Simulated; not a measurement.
A starting guess for CaF₂:

```xyz
6
Lattice="3.8629 0.0000 0.0000 -1.9315 3.3454 0.0000 0.0000 0.0000 6.3082" Properties=species:S:1:pos:R:3 pbc="T T T"
Ca     0.0000     2.2303     1.5770
Ca     1.9315     1.1151     4.7311
F      0.0000     2.2303     3.9426
F      1.9315     1.1151     0.7885
F      1.9315     1.1151     2.3656
F      0.0000     2.2303     5.5196
```

Task: What pressure and largest force component does DFT-PBEsol with PAW potentials find here?

Result: 31.3 GPa and 16.74 eV/Å.

Task: Cell and atoms are relaxed under the start's symmetry. What changes?

Result: The volume grows by 0.5 % and the energy changes by -1280 meV/atom; space group P6_3/mmc. Structure at the end of this first relaxation, on a coarse k-mesh:
```xyz
6
Lattice="3.6206 0.0000 0.0000 -1.8103 3.1355 0.0000 0.0000 0.0000 7.2181" Properties=species:S:1:pos:R:3 pbc="T T T"
Ca     0.0000     2.0903     1.8045
Ca     1.8103     1.0452     5.4136
F      0.0000     2.0903     4.2768
F      1.8103     1.0452     0.6678
F      1.8103     1.0452     2.9412
F      0.0000     2.0903     6.5503
```

The start of the workflow was typed in or built on a structure type; neither database checked (COD, Materials Project) lists it. It is not the phase usual at ambient conditions (space group No. 225). The cell was relaxed with PBEsol under the symmetry of its start; whether a distortion lowers the energy is not shown.

Potentials: the earlier of the program's two PAW sets. The files were generated under PBE; for other functionals the program regenerates the frozen cores, and for LDA and PBEsol the local potential too.
